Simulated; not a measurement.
# AlGa2N2 and its competing phases

The calculation used DFT PBE, scalar-relativistic, plane waves, PAW. All cells share a 420 eV cutoff and Γ-centred k meshes spaced at most about 0.3 Å⁻¹ (about 0.25 or finer for metals, 2π included). No spin polarisation.

Formation energies are uncorrected and refer to the elements' standard structures at the same level (N₂ as a molecule).

These are static total energies at zero pressure. Weakly bound directions are ill-defined at this level, which has no dispersion term (AlGa2N2 R-3m). In AlGa2N2 R-3m an odd number of electrons in the primitive cell allows no gap without spin; a larger cell or a magnetic state could open one.

The competitors are the elements and 8 reference phases of this chemical system (from databases or known types: Al2GaN3, Al3Ga, Al3GaN4, AlGa3, AlGa3N4, AlGaN2, AlN, GaN), relaxed at the same level; other known phases may be missing.

The candidate was reached from: random cell.

```cif
data_structure
_symmetry_space_group_name_H-M 'P 1'
_symmetry_Int_Tables_number 1
_cell_length_a 7.1912
_cell_length_b 7.1912
_cell_length_c 7.1912
_cell_angle_alpha 26.694
_cell_angle_beta 26.694
_cell_angle_gamma 26.694
_cell_volume 66.17
loop_
_atom_site_label
_atom_site_type_symbol
_atom_site_fract_x
_atom_site_fract_y
_atom_site_fract_z
_atom_site_occupancy
Al1 Al 0.50000 0.50000 0.50000 1
Ga1 Ga 0.26721 0.26721 0.26721 1
Ga2 Ga 0.73279 0.73279 0.73279 1
N1 N 0.39557 0.39557 0.39557 1
N2 N 0.60443 0.60443 0.60443 1
```

Task: Is it stable, and against what?

Result: Not stable. Its formation energy is 0.026 eV/atom. The lowest competing mixture at this composition is this:

```csv
phase,space group,source,share of atoms,ΔE_f (eV/atom)
Ga,-,element,0.2000,-0.0013
AlN,P6_3mc (No. 186),COD,0.4000,-1.368
GaN,P6_3mc (No. 186),Materials Project,0.4000,-0.443
```

The lowest database cell of Ga (-0.0013) lies slightly below the reference, hence the non-zero entry.

The mixture lies at -0.725 eV/atom, and the candidate lies 0.75 eV/atom above it. The candidate matches no cell in the subsets of the Crystallography Open Database and the Materials Project at hand. The margin is far too high for a likely synthesis.
